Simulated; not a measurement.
**Rb₂PdC₂ under compression: one row to predict**

The cell was found by a structure search, and a cell as deposited in COD relaxes into it.

Computed with DFT PBE, scalar-relativistic, plane waves, PAW. Plane waves to 420 eV, a 6×6×6 mesh through Γ for the 5-atom cell and 0.02 eV Gaussian smearing; no spin polarisation.

Space group P-3m1 (No. 164). a = 5.464 Å, b = 5.464 Å, c = 5.290 Å, α = 90.00°, β = 90.00°, γ = 120.00°
| atom | site | symmetry | x | y | z |
| --- | --- | --- | --- | --- | --- |
| Rb | 2d | 3m. | 0.3333 | 0.6667 | 0.7209 |
| Pd | 1a | -3m. | 0.0000 | 0.0000 | 0.0000 |
| C | 2c | 3m. | 0.0000 | 0.0000 | 0.6202 |

The cell was set to several volumes, with shape and atoms relaxed at each where symmetry leaves them free. Pressure is positive in compression, and energies count from the lowest row.

```csv
row,V (Å³/atom),P (GPa),ΔE (meV/atom),gap on mesh (eV)
1,24.070,3.94,35.6,1.67
2,24.891,2.68,18.8,1.64
3,25.711,?,?,?
4,26.532,0.74,1.8,1.57
5,27.352,0.00,0.0,1.53
6,28.173,-0.63,1.7,1.50
7,28.993,-1.16,6.3,1.46
8,30.087,-1.74,16.3,1.41
```

Question: Find B = −V·ΔP/ΔV from rows 4 and 6 and from rows 1 and 2, and from the two its slope B′ and its value B0 at zero pressure.

Answer: Rows 4 and 6 give −(26.532 + 28.173)/2 × (-0.63 − (0.74))/(28.173 − 26.532) = 22.8 GPa at a mean pressure of 0.05 GPa. Rows 1 and 2 give −(24.070 + 24.891)/2 × (2.68 − (3.94))/(24.891 − 24.070) = 37.6 GPa at a mean pressure of 3.31 GPa. So B′ = (37.6 − 22.8)/(3.31 − (0.05)) = 4.54 and B0 = 22.8 − 4.54 × (0.05) = 22.6 GPa. A third-order Birch–Murnaghan fit to all the energies gives B0 = 22.8 GPa and B′ = 4.8.

Question: Estimate the pressure and energy of row 3.

Answer: From row 5, V0 = 27.352 × (1 + (0.00)/22.6) = 27.352 Å³/atom. Murnaghan's form P = (B0/B′)·[(V0/V)^B′ − 1] gives (22.6/4.54) × [(27.352/25.711)^4.54 − 1] = 1.61 GPa; the computed pressure is 1.63 GPa, so the estimate is off by -0.02 GPa. The work of compression from row 4, with the mean of the two pressures, gives ΔE = 1.8 + (1.61 + 0.74)/2 × (26.532 − 25.711)/160.2 × 1000 = 7.8 meV/atom (1 eV/Å³ = 160.2 GPa); the computed value is 7.8 meV/atom.

Question: Fit the gap against pressure through the other rows and estimate it at the computed pressure of row 3.

Answer: Over the 7 rows the mean pressure is 0.5471 GPa and the mean gap is 1.540 eV. The sums of products of deviations are S_xx = 25.93 and S_xy = 1.147, so the slope is 1.147/25.93 = 0.04423 (r = 0.98, rms misfit 0.02 eV). At 1.63 GPa the line gives 1.540 + (0.04423) × (1.63 − 0.5471) = 1.59 eV. The computed value is 1.60 eV, so the line is off by -0.01 eV, less than the largest miss among the fitted rows (0.03 eV).

Kohn–Sham gaps at this level usually fall short of measured ones. All volumes keep the k mesh of the relaxed cell. A later test with randomly moved atoms came back to the same energy, though modes that don't fit the test's cell weren't probed.

Wall time of the runs with 5 atoms in the input, where recorded: PBE cell relaxation (4 runs), 5.9 to 9 s each; PBE fixed-volume relaxation (7 runs), 10 to 13 s each. They ran on one thread of AMD EPYC 9R45 (Zen 5). Launch command: `dft run input.yaml --threads 1 --pin off --max-ram 2560MiB --backend cpu --events-out ev --progress --plain --runs-dir out`. The times give a sense of scale, and aren't a controlled comparison. The hosts were shared, and the program was a development build.
